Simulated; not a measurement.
Nb$_{2}$O$_{5}$:
```cif
data_Nb4O10
_chemical_formula_sum 'Nb4 O10'
_space_group_name_H-M_alt 'P 1'
_space_group_IT_number 1
_cell_length_a 6.84792
_cell_length_b 6.84792
_cell_length_c 5.58019
_cell_angle_alpha 76.402
_cell_angle_beta 103.598
_cell_angle_gamma 138.130
loop_
_space_group_symop_operation_xyz
  'x, y, z'
loop_
_atom_site_label
_atom_site_type_symbol
_atom_site_fract_x
_atom_site_fract_y
_atom_site_fract_z
_atom_site_occupancy
Nb1 Nb 0.10201 0.38260 0.24941 1
Nb2 Nb 0.89799 0.61740 0.75059 1
Nb3 Nb 0.38260 0.10201 0.25059 1
Nb4 Nb 0.61740 0.89799 0.74941 1
O1 O 0.13553 0.72456 0.12802 1
O2 O 0.86447 0.27544 0.87198 1
O3 O 0.72456 0.13553 0.37198 1
O4 O 0.27544 0.86447 0.62802 1
O5 O 0.89413 0.89413 0.75000 1
O6 O 0.10587 0.10587 0.25000 1
O7 O 0.55506 0.33535 0.97323 1
O8 O 0.44494 0.66465 0.02677 1
O9 O 0.33535 0.55506 0.52677 1
O10 O 0.66465 0.44494 0.47323 1
```

Relaxed with r²SCAN.

### Question
Which orbitals make up the states near the band edges in r²SCAN in a plane-wave PAW code?

### Answer
Top 1 eV of the valence band: O 2p 94 %. Bottom 1 eV of the conduction band: Nb 4d 82 %, O 2p 15 %. Projections are on Löwdin-orthogonalised atomic valence shells; empty p or d shells of many metals are not among them.

### Question
Tabulate the density of states.

### Answer
States/eV per cell of 14 atoms, in 0.25 eV bins, energy from the valence-band maximum.

```tsv
E (eV)	total	O 2p	Nb 4d	O 2s
-5.45	0.00	0.00	0.00	0.00
-5.20	10.66	6.61	3.67	0.02
-4.95	12.38	7.79	4.13	0.05
-4.70	10.30	6.68	3.17	0.06
-4.45	8.68	5.79	2.46	0.09
-4.20	10.78	7.33	2.91	0.13
-3.95	8.79	6.14	2.14	0.14
-3.70	10.38	7.40	2.38	0.18
-3.45	11.71	8.51	2.56	0.18
-3.20	8.96	6.66	1.87	0.13
-2.95	9.50	7.21	1.86	0.13
-2.70	10.71	8.28	1.94	0.15
-2.45	10.66	8.48	1.67	0.15
-2.20	11.95	9.83	1.57	0.15
-1.95	13.04	10.91	1.59	0.14
-1.70	16.25	13.88	1.77	0.13
-1.45	12.87	11.22	1.22	0.08
-1.20	14.05	12.64	1.04	0.06
-0.95	13.02	12.03	0.68	0.06
-0.70	14.22	13.31	0.63	0.04
-0.45	15.22	14.48	0.51	0.03
-0.20	5.36	5.17	0.13	0.01
0.05	0.52	0.50	0.01	0.00
0.30	0.00	0.00	0.00	0.00
0.55	0.00	0.00	0.00	0.00
0.80	0.00	0.00	0.00	0.00
1.05	0.00	0.00	0.00	0.00
1.30	0.00	0.00	0.00	0.00
1.55	0.00	0.00	0.00	0.00
1.80	0.00	0.00	0.00	0.00
2.05	0.00	0.00	0.00	0.00
2.30	0.00	0.00	0.00	0.00
2.55	0.00	0.00	0.00	0.00
2.80	0.00	0.00	0.00	0.00
3.05	0.51	0.04	0.46	0.00
3.30	5.72	0.65	4.89	0.06
3.55	8.03	1.10	6.70	0.06
3.80	4.69	0.79	3.75	0.04
4.05	7.82	1.55	5.96	0.07
4.30	9.95	2.27	7.19	0.10
4.55	7.70	1.85	5.51	0.06
4.80	6.29	1.60	4.39	0.06
5.05	9.19	2.47	6.23	0.10
5.30	9.65	2.69	6.32	0.13
5.55	8.83	2.57	5.55	0.12
5.80	11.06	3.34	6.67	0.17
6.05	6.31	1.97	3.75	0.09
6.30	0.25	0.08	0.14	0.00
6.55	0.68	0.07	0.44	0.11
6.80	3.40	0.40	2.21	0.52
7.05	4.41	0.62	2.80	0.63
7.30	4.70	0.74	2.92	0.64
7.55	4.04	0.71	2.45	0.53
7.80	3.23	0.64	1.93	0.39
```

Space group C2/c. The first step of the workflow began from a Materials Project structure, measured or hypothetical; the Crystallography Open Database files this formula in space group No. 15, but the cells were not matched. Its standing as an ambient phase is unchecked. The r²SCAN relaxation kept the symmetry of its start; its stability against distortions is not shown here. The run is not spin-polarised. Spin–orbit coupling is left out wherever it is not named.

Potentials: the earlier of the program's two PAW sets. The files were generated under PBE; for other functionals the program regenerates the frozen cores, and for LDA and PBEsol the local potential too.
